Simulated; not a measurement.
PtS (P4_2/mmc), relaxed and computed with several functionals (plane waves, PAW).

```tsv
functional	a (Å)	c (Å)	V (Å³/atom)	gap (eV)	ΔH_f (eV/atom)
r²SCAN	3.496	6.111	18.67	0.79	-0.55
LDA	3.446	6.046	17.95	0.56	-0.49
PBEsol	3.475	6.067	18.32	0.52	-0.46
PBE	3.532	6.111	19.06	0.42	-0.44
```

Standing as an ambient phase not checked: PtS, P4_2/mmc (Pt on 2c, S on 2e). All cells were relaxed under the symmetry of their starts (and spin orders); stability against distortions was not tested throughout. Rows with no word on spin ran without spin polarisation. Spin–orbit coupling is left out wherever it is not named.

Potentials: the later of the program's two PAW sets.

The program is a plane-wave DFT code.

Formation energies count from the lowest solids of the elements computed at the same level, not from gases.
